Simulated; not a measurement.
Simulated powder pattern, Ag Kα, λ = 0.560885 Å (kinematic, ideal powder, no thermal factors, no anomalous dispersion; the 30 strongest lines at most, above 1 %, up to 2θ = 30°):

| 2θ (°) | d (Å) | I/Imax (%) |
|---|---|---|
| 5.15 | 6.243 | 3.2 |
| 10.31 | 3.122 | 32 |
| 10.40 | 3.095 | 58 |
| 10.82 | 2.975 | 100 |
| 13.39 | 2.405 | 23 |
| 15.49 | 2.081 | 10 |
| 15.83 | 2.036 | 43 |
| 17.19 | 1.876 | 40 |
| 17.81 | 1.812 | 52 |
| 18.55 | 1.740 | 1.1 |
| 20.08 | 1.608 | 8.1 |
| 20.62 | 1.567 | 28 |
| 20.67 | 1.563 | 9.8 |
| 20.88 | 1.547 | 16 |
| 21.60 | 1.497 | 1.0 |
| 22.35 | 1.447 | 5.8 |
| 23.69 | 1.366 | 18 |
| 23.92 | 1.353 | 13 |
| 24.74 | 1.309 | 7.2 |
| 24.85 | 1.303 | 13 |
| 25.96 | 1.249 | 4.3 |
| 26.34 | 1.231 | 7.2 |
| 26.97 | 1.203 | 3.1 |
| 27.41 | 1.184 | 8.1 |
| 27.44 | 1.182 | 2.0 |
| 27.58 | 1.177 | 13 |
| 28.72 | 1.131 | 5.1 |
| 29.63 | 1.097 | 3.9 |
| 29.98 | 1.084 | 12 |

The pattern belongs to a structure relaxed with PBE in a plane-wave PAW code.

**Question.** Which compound is it?
(A) AlN, wurtzite
(B) AlNi, Fd-3m (Ni on 8b, Al on 8a)
(C) AlNi3B, anti-perovskite
(D) AlGe2N, R3m (Al on 3a, N on 3a, Ge on 3a, Ge on 3a)

**Answer.** D, AlGe2N, R3m (Al on 3a, N on 3a, Ge on 3a, Ge on 3a)

**Question.** Give the lattice parameters.

**Answer.** a = 3.623 Å, c = 18.729 Å.

The start of the workflow was typed in or built on a structure type; neither database checked (COD, Materials Project) lists it. Whether it is the stable phase at ambient conditions was not checked. The PBE relaxation kept the symmetry of its start; whether a distortion lowers the energy is not shown. The volume moved by 20 % from the start of the relaxation. Its formation energy is positive at this level, so the cell may be metastable or incomplete.

Potentials: the earlier of the program's two PAW sets.
